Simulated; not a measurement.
All numbers below come from an electronic-structure code, DFT PBE, scalar-relativistic, plane waves, PAW. Settings: cutoff 420 eV, Γ-centred meshes spaced at most about 0.3 Å⁻¹, and about 0.25 Å⁻¹ or finer for metals (2π included), Gaussian smearing. No spin polarisation in the final relaxations.

These are static total energies at zero pressure. All come from trial cells, and lower structures may exist.

**Question.** Order these relaxed structures of Ta₂H by energy, lowest first, with the energy over the lowest of them.
1.

```xyz
3
Lattice="2.9395 0.0000 0.0000 -1.4698 2.5457 0.0000 0.0000 0.0000 5.2347" Properties=species:S:1:pos:R:3 pbc="T T T"
Ta    0.0000    1.6971    1.3462
Ta    1.4698    0.8486    3.8885
H     0.0000    0.0000    0.0000
```

2.

```xyz
6
Lattice="2.9176 0.0000 0.0000 -1.4588 2.5267 0.0000 0.0000 0.0000 10.8542" Properties=species:S:1:pos:R:3 pbc="T T T"
Ta    0.0000    1.6845    4.1529
Ta    1.4588    0.8422    6.7013
Ta    1.4588    0.8422    9.5800
Ta    0.0000    1.6845    1.2742
H     0.0000    1.6845    8.1406
H     1.4588    0.8422    2.7135
```

3.

```xyz
3
Lattice="1.7119 -2.3852 0.0000 1.7119 2.3852 0.0000 0.0000 0.0000 4.7988" Properties=species:S:1:pos:R:3 pbc="T T T"
Ta    0.8559   -1.1926    1.2686
Ta    0.8559    1.1926    3.5302
H     0.0000    0.0000    0.0000
```

4.

```xyz
6
Lattice="3.0567 0.0000 0.0000 -1.5283 2.6472 0.0000 0.0000 0.0000 10.3066" Properties=species:S:1:pos:R:3 pbc="T T T"
Ta    0.0000    0.0000    5.1533
Ta    0.0000    0.0000    0.0000
Ta    1.5283    0.8824    2.5767
Ta    0.0000    1.7648    7.7300
H     1.5283    0.8824    7.7300
H     0.0000    1.7648    2.5767
```

**Answer.** 3 (0 meV/atom), 1 (231 meV/atom), 4 (370 meV/atom), 2 (465 meV/atom). Forms: 3 C222; 1 anti-cadmium iodide type, P-3m1; 4 P6_3/mmc; 2 anti-2H molybdenite type, P6_3/mmc. Counting H atoms around Ta (those within 1.25 times the shortest such distance or 1.15 times the sum of covalent radii; the shortest distance is added where it is long for a bond; a slash parts the counts of unlike sites): cell 3 has Ta 2; cell 1 has Ta 3; cell 4 has Ta 3/6 from 3.1 Å; cell 2 has Ta 3.

Spin–orbit coupling, which can matter for Ta, is left out. With hydrogen, zero-point motion can shift such differences by 10 meV/atom or more. A magnetic state wasn't ruled out in cells without spin, among them C222, P-3m1. Cells relaxed within their symmetry can be saddle points. The C222 cell of Ta2H came from shaking the P-3m1 one. Some types were kept out of the candidates beforehand, so the set may lack a known form.

Timing: 4 of the runs behind this (PBE cell relaxation; inputs of 3 to 6 atoms) took 18 to 72 s of wall time each, on one thread of Intel Xeon 6975P-C (Granite Rapids). Launch command: `dft run input.yaml --threads 1 --pin off --max-ram 2560MiB --backend cpu --events-out ev --progress --plain --runs-dir out`. The hosts were shared, and the program was a development build.
